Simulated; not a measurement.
InGaP2:
Space group R3m, hexagonal axes (No. 160); a = b = 4.053 Å, c = 19.934 Å, α = β = 90.00°, γ = 120.00°

| atom | site | symmetry | x | y | z |
|---|---|---|---|---|---|
| In | 3a | 3m | 0.0000 | 0.0000 | 0.4995 |
| Ga | 3a | 3m | 0.0000 | 0.0000 | 0.9998 |
| P | 3a | 3m | 0.0000 | 0.0000 | 0.8805 |
| P | 3a | 3m | 0.0000 | 0.0000 | 0.3702 |
(The calculation used a cell of 4 atoms; values per cell refer to that cell.)

Relaxed at zero pressure with DFT-PBE with PAW potentials.

Problem. The volume is lowered by 3 % and shape and atoms relax at that volume. What pressure results, and how do the axes share the change?

Solution. 2.1 GPa; a -1.0 %, b -1.0 %, c -0.9 %; the energy rises by 5 meV/atom.

Problem. The gap sampled on the k-mesh is 0.53 eV before. And after?

Solution. 0.68 eV.

Problem. Give the new structure.

Solution. 
Space group R3m, hexagonal axes (No. 160); a = b = 4.0111 Å, c = 19.7475 Å, α = β = 90.00°, γ = 120.00°

```tsv
atom	site	symmetry	x	y	z
In	3a	3m	0.0000	0.0000	0.4992
Ga	3a	3m	0.0000	0.0000	0.0000
P	3a	3m	0.0000	0.0000	0.8807
P	3a	3m	0.0000	0.0000	0.3701
```

The phase is kept; no other phase was compared at this pressure.

The first step of the workflow began from a Materials Project structure, measured or hypothetical; the Crystallography Open Database copy checked does not list it. With In and Ga taken as one species the cell has the higher symmetry F-43m, so it may be an ordered model of a mixed-site phase. Its standing as an ambient phase is unchecked. The cell was relaxed with PBE under the symmetry of its start; of distortions, only those at the zone centre were tested. Spin–orbit coupling is left out wherever it is not named.

Potentials: the later of the program's two PAW sets.
